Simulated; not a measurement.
Input file for the program:

Input:
```yaml
crystal:
  lattice:
    - [0.0, 2.9607617504, 2.9607617504]
    - [2.9607617504, 0.0, 2.9607617504]
    - [2.9607617504, 2.9607617504, 0.0]
  atoms:
    - { symbol: Pb, position: [0.0, 0.0, 0.0] }
    - { symbol: F, position: [0.25, 0.25, 0.25] }
    - { symbol: F, position: [0.75, 0.75, 0.75] }
kpoints:
  mp_grid: { grid: [8, 8, 8] }
  band_path:
    path:
      - [[0.0, 0.0, 0.0], [0.5, 0.0, 0.5], [0.625, 0.25, 0.625]]  # Γ-X-U
      - [[0.375, 0.375, 0.75], [0.0, 0.0, 0.0], [0.5, 0.5, 0.5], [0.5, 0.25, 0.75], [0.5, 0.0, 0.5]]  # K-Γ-L-W-X
      - [VBM, CBM]
    npoints: 18
hamiltonian:
  xc: r2scan
  pseudopotentials: { kind: paw }
scf:
  n_extra_bands: 8
  convergence: { dr2_threshold: 0.0000000001 }
  occupations: { method: fixed }
checkpoint: { write: static.run }
output:
  forces: true
  stress: true
  eigenvalues: true
  cutoff_correction: 700 eV
  dos:
    e_range: [-15.0, 12.0]
    de: 0.05
    nscf_kmesh: { grid: [12, 12, 12] }
    projected: { site_lists: { cell: [F, Pb] } }
```

Output (shortened):

```
Pseudopotential: Pb, paw, valence charge 14
Pseudopotential: F, paw, valence charge 7
Functional definition: r2SCAN
Crystal: 3 atoms, lattice volume = 51.909 Å³
Basis set: ecut = 500 eV, 1363 PW (Γ), exchange–correlation on 128×128×128 points (64 copies of the dense FFT grid, shifted against one another)
Bands: 22, of which v1, the nominal top of the filled ones, is band 14 counted from 1 (13 counted from 0)
Symmetry: 48 space group operations
Space group: Fm-3m (ITA 225), of the structure as read, at distance tolerance 3.7e-5 Å
k-points: 29 of 512
SCF iter   1: F=—  HF=-13542.209689 eV  |F-HF|=—  |Δ(HF+E_count)|=         —  Δρ=9.35e-3  dr2=4.10e-2  dr2_τ=5.62e-2  ethr=1.77e-3  ⟨swp⟩=4.9  Hψ=2601  notcnv=0  defer=166
preconditioner: auto → none
SCF iter   2: F=—  HF=-13542.239237 eV  |F-HF|=—  |Δ(HF+E_count)|=   2.95e-2  Δρ=5.44e-3  dr2=5.18e-3  dr2_τ=1.40e-3  ethr=1.47e-4  ⟨swp⟩=2.0  Hψ=1349  notcnv=0  defer=159
SCF iter   3: F=—  HF=-13542.238214 eV  |F-HF|=—  |Δ(HF+E_count)|=   1.02e-3  Δρ=1.49e-3  dr2=8.64e-4  dr2_τ=9.87e-5  ethr=1.85e-5  ⟨swp⟩=2.8  Hψ=1049  notcnv=0  defer=165
SCF iter   4: F=—  HF=-13542.238040 eV  |F-HF|=—  |Δ(HF+E_count)|=   1.74e-4  Δρ=5.74e-4  dr2=6.07e-5  dr2_τ=1.29e-5  ethr=3.09e-6  ⟨swp⟩=2.3  Hψ=697  notcnv=0  defer=165
SCF iter   5: F=—  HF=-13542.238032 eV  |F-HF|=—  |Δ(HF+E_count)|=   8.20e-6  Δρ=1.01e-4  dr2=1.64e-6  dr2_τ=3.76e-7  ethr=2.17e-7  ⟨swp⟩=2.0  Hψ=684  notcnv=0  defer=138
SCF iter   6: F=—  HF=-13542.238027 eV  |F-HF|=—  |Δ(HF+E_count)|=   4.32e-6  Δρ=1.92e-5  dr2=1.73e-7  dr2_τ=8.32e-9  ethr=5.86e-9  ⟨swp⟩=2.0  Hψ=886  notcnv=0  defer=121
SCF iter   7: F=—  HF=-13542.238027 eV  |F-HF|=—  |Δ(HF+E_count)|=   9.74e-9  Δρ=3.24e-6  dr2=4.84e-9  dr2_τ=1.96e-10  ethr=6.18e-10  ⟨swp⟩=2.7  Hψ=862  notcnv=0  defer=121
SCF iter   8: F=-13542.238027 eV  HF=-13542.238027 eV  |F-HF|=3.64e-12  |Δ(HF+E_count)|=  6.84e-10  Δρ=1.26e-7  dr2=4.70e-12  dr2_τ=5.36e-13  ethr=1.00e-12  ⟨swp⟩=10.3  Hψ=4335  notcnv=0
SCF 1 converged in 8 iterations: F = -13542.238027 eV  dr2 = 4.70e-12
NSCF: frozen V_eff on 16 k-points
NSCF: frozen V_eff on 16 k-points
NSCF: frozen V_eff on 16 k-points
NSCF: frozen V_eff on 16 k-points
NSCF: frozen V_eff on 5 k-points
NSCF: frozen V_eff on 6 k-points
NSCF: frozen V_eff on 6 k-points
NSCF: frozen V_eff on 6 k-points
NSCF: frozen V_eff on 6 k-points
NSCF: frozen V_eff on 129 k-points
NSCF: frozen V_eff on 72 k-points
SCF converged after 8 iterations
Free energy (F): -13542.238027 eV
Harris-Foulkes:  -13542.238027 eV  (|F-HF|=3.64e-12)
Internal energy: -13542.238027 eV  (E = F + TS)
E sigma→0 (E₀):  -13542.238027 eV
Estimated correction to a cutoff of 700 eV: -0.012101 eV
Fermi energy:    4.697401 eV
--- Per-component energies (eV) ---
  E_band       = -144.385492
  E_kinetic    = 701.261326
  E_local      = -2256.571580  (includes V_loc(G=0)·N_el)
  E_nonlocal   = 496.494814
  E_hartree    = 869.380911
  E_xc         = -368.592235
  E_vxc        = -379.277090  (∫ρ·V_xc dr)
  E_paw        = -10834.111890  (= ΣΔE_a)
  E_vpaw       = -472.556691  (= ΣTr[D̂ρ^β])
  E_aug_tail   = 0.002129  (compensation charges beyond the density's cutoff)
  E_vtau       = 27.499846  (kinetic-family band-sum trace: ∫τ·v_τ [+ j·A + Jᵃ·Aᵃ] dr)
  E_ewald      = -2151.004222
  E_core_change = 0.902719  (= ΣΔE_core)
  E_smearing   =  0.000000  (= −TS)
  E_closure    = 0.000000  (closes the sum)
  Σ components = -13542.238027   (vs F -13542.238027, Δ=0.00e0)
  [band-id]    e_kinetic+e_local+e_nonlocal+2·e_hartree+e_vxc+e_vpaw+e_augmentation_tail+e_vtau = -144.385424   (vs E_band -144.385492, Δ=6.83e-5)
--- Forces (eV/Å), atoms counted from 1 ---
  atom   1  Pb     0.00000000     0.00000000     0.00000000
  atom   2  F      0.00000000     0.00000000     0.00000000
  atom   3  F      0.00000000     0.00000000     0.00000000
  max |Σ_I F_I| component: 4.63e-18 eV/Å
--- Stress (GPa, compression-positive) ---
       -0.011637       0.000000       0.000000
        0.000000      -0.011637       0.000000
        0.000000       0.000000      -0.011637
  P = ⅓ Tr σ = -0.0116 GPa (-0.116 kbar)
--- Band table (eV; the first three rows and the last of 29) ---
  k-point 0: bands = ["-17.7289", "-17.1388", "-10.2181", "-10.2181", "-10.2181", "-10.1739", "-10.1739", "0.1730", "2.0115", "2.0115", "2.0115", "2.5197", "2.5197", "2.5197", "12.0034", "12.0034", "12.0034", "15.3932", "20.6316", "20.6316", "22.9285", "22.9285"]
  k-point 1: bands = ["-17.7006", "-17.1641", "-10.2120", "-10.2120", "-10.1873", "-10.1737", "-10.1737", "-0.1398", "1.8960", "1.9843", "1.9843", "2.4937", "2.4937", "2.9759", "11.3846", "12.1362", "12.1362", "16.3838", "20.1462", "20.1462", "22.2574", "23.1286"]
  k-point 2: bands = ["-17.6259", "-17.2306", "-10.2048", "-10.2048", "-10.1657", "-10.1657", "-10.1147", "-0.6871", "1.7246", "1.9199", "1.9199", "2.4305", "2.4305", "3.7577", "10.5892", "12.4636", "12.4636", "17.7860", "19.5095", "19.5095", "20.9964", "23.3325"]
  k-point 28: bands = ["-17.4123", "-17.4123", "-10.1948", "-10.1646", "-10.1305", "-10.0659", "-10.0659", "-1.7345", "0.7900", "1.8346", "1.8346", "2.8696", "2.9973", "4.6974", "11.2783", "11.2783", "12.5637", "15.1652", "19.8207", "21.7769", "21.7769", "23.8603"]
```

Cost: around 13 core-seconds (rough) on shared cores.

The cell was relaxed with r²SCAN under the symmetry of its start; phonons on a q-mesh show no instability. Scalar-relativistic: spin–orbit coupling is off unless named, which matters more the heavier the elements.

Potentials: the later of the program's two PAW sets.

The program is a plane-wave DFT code.
